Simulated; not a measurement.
Given:

SiS₂:
```cif
data_S4Si2
_chemical_formula_sum 'S4 Si2'
_space_group_name_H-M_alt 'P 1'
_space_group_IT_number 1
_cell_length_a 6.21076
_cell_length_b 6.21076
_cell_length_c 6.21076
_cell_angle_alpha 127.006
_cell_angle_beta 78.082
_cell_angle_gamma 127.201
loop_
_space_group_symop_operation_xyz
  'x, y, z'
loop_
_atom_site_label
_atom_site_type_symbol
_atom_site_fract_x
_atom_site_fract_y
_atom_site_fract_z
_atom_site_occupancy
S1 S 0.88257 0.79015 0.67273 1
S2 S 0.38257 0.70985 0.09242 1
S3 S 0.61743 0.29015 0.90758 1
S4 S 0.11743 0.20985 0.32727 1
Si1 Si 0.75000 0.75000 0.00000 1
Si2 Si 0.25000 0.25000 0.00000 1
```

This is the r²SCAN+D4-relaxed structure.

Question: All from r²SCAN+D4 (plane waves, PAW), unless another level is named. Estimate the HSE06 gap on the r²SCAN+D4 cell.

Answer: 3.87 eV.

Question: Next, the band gap?

Answer: 3.16 eV (indirect).

Question: And the hole effective mass?

Answer: 1.1, 1.3, 4.0 mₑ (principal values).

Question: What about the formation energy from the elements (no fitted shifts)?

Answer: -755 meV/atom.

Question: What about the weight of the conduction-edge state by species (Voronoi cells)?

Answer: S 67 %, Si 33 %.

Question: And the weight of the valence-edge state by species (Voronoi cells)?

Answer: S 97 %, Si 3 %.

Space group Ibam. The cell was relaxed with r²SCAN+D4 under the symmetry of its start. The references are the lowest solids computed at this level, not always the standard phases.

Potentials: the later of the program's two PAW sets.
